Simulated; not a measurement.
A: Pd (fcc, Cu type), a = b = c = 3.9083 Å, α = β = γ = 90.00°
B: Au (fcc, Cu type), a = 4.124 Å, b = 4.124 Å, c = 4.124 Å, α = 90.00°, β = 90.00°, γ = 90.00°
C: hypothetical YbSi$_{2}$ (fluorite), a = b = c = 6.4315 Å, α = β = γ = 90.00°
D: Pt (fcc, Cu type), a = 3.9403 Å, b = 3.9403 Å, c = 3.9403 Å, α = 90.00°, β = 90.00°, γ = 90.00°

Scan: energy against volume (even scaling of the relaxed cell, symmetry kept). One method and one kind of scan serve all of them; meshes and ranges differ. All were relaxed with their symmetry unable to fall. Pd is run without spin polarisation. Pt is run without spin polarisation. Spin-orbit coupling is left out. YbSi2 is run without spin polarisation. YbSi2 was placed on the fluorite prototype; in this space group it isn't among the measured cells at hand, so it is a hypothetical phase, unless it forms under other conditions. The filling of the f shell was not checked against other fillings, so treat energies with care. (This holds for the magnetic or f-shell members.)

Q: Rank these by bulk modulus (fitted) (highest first), as r2SCAN (plane waves to 500 eV, PAW, scalar-relativistic) gives it.

A: D (271 GPa), A (185 GPa), B (154 GPa), C (53.5 GPa)

(A scan under strain: stresses follow from slopes of the energy per volume, elastic moduli from its curvatures.)
